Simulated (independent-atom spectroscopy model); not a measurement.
Simulated: specular X-ray reflectivity by Parratt recursion with Névot-Croce roughness and Henke factors; no beam divergence or background; θ is the grazing angle of incidence, not 2θ. Photon energy 17479.3 eV (λ = 0.7093 Å).

Q: A film of C lies on SiO₂ (density 2.2 g/cm³, roughness 0.44 nm). What thickness, density and surface roughness give this curve?

(θ (°), log₁₀ R): (0.070, 0.00), (0.090, 0.00), (0.110, -0.91), (0.130, -1.54), (0.150, -1.92), (0.170, -2.05), (0.190, -2.51), (0.210, -2.67), (0.230, -2.74), (0.250, -3.12), (0.270, -3.30), (0.290, -3.29), (0.310, -3.58), (0.330, -3.87), (0.350, -3.79), (0.370, -3.97), (0.390, -4.37), (0.410, -4.31), (0.430, -4.34), (0.450, -4.76), (0.470, -4.89), (0.490, -4.75), (0.510, -5.05), (0.530, -5.50), (0.550, -5.23), (0.570, -5.33), (0.590, -5.97), (0.610, -5.82), (0.630, -5.66), (0.650, -6.15), (0.670, -6.65), (0.690, -6.10), (0.710, -6.30), (0.730, -7.58), (0.750, -6.68), (0.770, -6.55), (0.790, -7.31), (0.810, -7.55), (0.830, -6.92), (0.850, -7.23)

A: The curve was made with thickness 29.4 nm, density 1.99 g/cm³ and roughness 0.95 nm. In a fit the fringe spacing fixes the thickness, the fringe contrast the density (the film is lighter than the substrate, whose critical angle can dominate), and the decay at high angle the roughness. Three successive clear minima on this grid, from 0.67° to 0.81°, give λ/(2Δsin θ) ≈ 29 nm without a refraction correction.
